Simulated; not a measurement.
Tb:
```xyz
6
Lattice="3.3361 0.0000 0.0000 -1.6681 2.8892 0.0000 0.0000 0.0000 16.3011" Properties=species:S:1:pos:R:3 pbc="T T T"
Tb     1.6681     0.9631    14.9451
Tb     0.0000     1.9261     1.3560
Tb     0.0000     1.9261     6.7945
Tb     1.6681     0.9631     9.5066
Tb     0.0000     0.0000     4.0753
Tb     0.0000     0.0000    12.2258
```
The run started spin-polarised and ended ferromagnetic.

Relaxed with LDA (plane waves, PAW). Indices refer to the conventional cell of P6_3/mmc, a = 3.3361 Å, b = 3.3361 Å, c = 16.3011 Å, α = 90.00°, β = 90.00°, γ = 120.00°.

Question: Simulate the powder diffraction pattern (Fe Kα, λ = 1.93735 Å; lines above 1 %) up to 2θ = 90°.

Answer: Simulated powder pattern, Fe Kα, λ = 1.93735 Å (kinematic, ideal powder, no thermal factors, no anomalous dispersion; the 30 strongest lines at most, above 1 %, up to 2θ = 90°):

| 2θ (°) | d (Å) | I/Imax (%) | hkl |
|---|---|---|---|
| 39.81 | 2.845 | 34 | (1 0 -1 1) |
| 41.67 | 2.723 | 90 | (1 0 -1 2) |
| 41.78 | 2.717 | 60 | (0006) |
| 44.63 | 2.551 | 100 | (1 0 -1 3) |
| 48.53 | 2.357 | 59 | (1 0 -1 4) |
| 53.23 | 2.162 | 16 | (1 0 -1 5) |
| 64.59 | 1.813 | 8.6 | (1 0 -1 7) |
| 71.00 | 1.668 | 41 | (1 1 -2 0) |
| 71.14 | 1.665 | 20 | (1 0 -1 8) |
| 78.28 | 1.535 | 21 | (1 0 -1 9) |
| 84.63 | 1.439 | 4.4 | (2 0 -2 1) |
| 85.84 | 1.422 | 13 | (2 0 -2 2) |
| 85.91 | 1.422 | 52 | (1 1 -2 6) |
| 86.05 | 1.420 | 13 | (1 0 -1 10) |
| 87.87 | 1.396 | 17 | (2 0 -2 3) |

The first step of the workflow began from a Materials Project structure, measured or hypothetical. Its sites differ from those of the usual phase in this space group: another stacking or structure type. Symmetry was held in the LDA relaxation; its stability against distortions is not shown here. Magnetic state: ferromagnetic, chosen from 4 collinear starts compared on coarse meshes (ties went to the first, and starts can fall back to one state), not a proven ground state. The 4f shell is in the valence, and the state reached may lie above the lowest one. No Hubbard U is applied. Axis ratios of metals converge slowly with the k-mesh, so a and c are less sure than the volume. Spin–orbit coupling is left out wherever it is not named.

Potentials: the later of the program's two PAW sets.
